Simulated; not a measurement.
**(Hf,Zr) mixing in the structure of Hf**

The calculation used DFT PBE, scalar-relativistic, plane waves, PAW. (420 eV cutoff, 8×9×9 k-mesh, Gaussian smearing of 0.10 eV, no spin polarisation)

The relaxed crystal:

```
Hf
1.0
     0.00000    0.00000   -5.06734
    -4.80781   -2.77579    0.00000
     0.00000    5.55158    0.00000
Hf
6
Direct
  0.75000 0.66667 0.66667
  0.75000 0.00000 0.33333
  0.75000 0.33333 0.00000
  0.25000 0.33333 0.33333
  0.25000 0.66667 0.00000
  0.25000 0.00000 0.66667
```

Zr takes some of the 6 Hf sites (atoms counted from 1 in the order above); cell and atoms are relaxed within the symmetry of each ordered start. The mixing energy is per mixed site over the two end members in this structure and cell, which needn't be the stable phases, so a gain doesn't show that the mixture is stable. These are small ordered cells, not random alloys.

Spin–orbit coupling is left out, which can shift energies with elements as heavy as these.

| x(Zr) | sites with Zr | ΔH_mix (meV/site) | V (Å³/atom) | excess V (%) | space group |
| --- | --- | --- | --- | --- | --- |
| 0.000 | none | 0.0 | 22.54 | 0.00 | P6_3/mmc (194) |
| 0.667 | 2 4 5 6 | ? | ? | ? | ? |
| 1.000 | all | 0.0 | 23.39 | 0.00 | P6_3/mmc (194) |

(1) Fill in the row with Zr on sites 2 4 5 6.

## Answers

(1) ΔH_mix 0.0 meV/site; V 23.11 Å³/atom; excess V 0.01 %; space group P-62m (189).

Cost: 3 runs of about 12 core-minutes in all, on Arm Neoverse N1 (shared hosts).